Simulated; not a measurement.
The relaxed structure here is a generated cell of Mo: the first start was made by placing the elements on the sites of a structure type, and the end was not matched to a known phase here, so it may be hypothetical. Known forms of Mo include space group No. 229.

A relaxed structure of Mo. Space group P6₃/mmc (No. 194), AFLOW prototype A_hP4_194_ac (A3', as in La). Method: PBEsol (plane waves to 420 eV, PAW, scalar-relativistic).

```cif
data_Mo4
_chemical_formula_sum 'Mo4'
_space_group_name_H-M_alt 'P 1'
_space_group_IT_number 1
_cell_length_a 2.74509
_cell_length_b 2.74509
_cell_length_c 9.54759
_cell_angle_alpha 90.000
_cell_angle_beta 90.000
_cell_angle_gamma 120.000
loop_
_space_group_symop_operation_xyz
  'x, y, z'
loop_
_atom_site_label
_atom_site_type_symbol
_atom_site_fract_x
_atom_site_fract_y
_atom_site_fract_z
_atom_site_occupancy
Mo1 Mo 0.00000 0.00000 0.00000 1
Mo2 Mo 0.00000 0.00000 0.50000 1
Mo3 Mo 0.33333 0.66667 0.25000 1
Mo4 Mo 0.66667 0.33333 0.75000 1
```

| Item | Result |
|---|---|
| Volume per atom | 15.58 Å³ |
| Band gap | zero (metallic) |
| Density of states at the Fermi level | about 1.3 states/eV/atom (0.05 eV Fermi–Dirac broadening, 19×19×5 k-mesh) |
| Shortest distances | Mo–Mo 2.75 Å |
| k-mesh | 19×19×5 |

No spin polarisation in the result.

The run could not lower the symmetry of its start; a shaken copy of this end point relaxes with PBEsol to Im-3m (No. 229), 0.43 eV/atom lower.
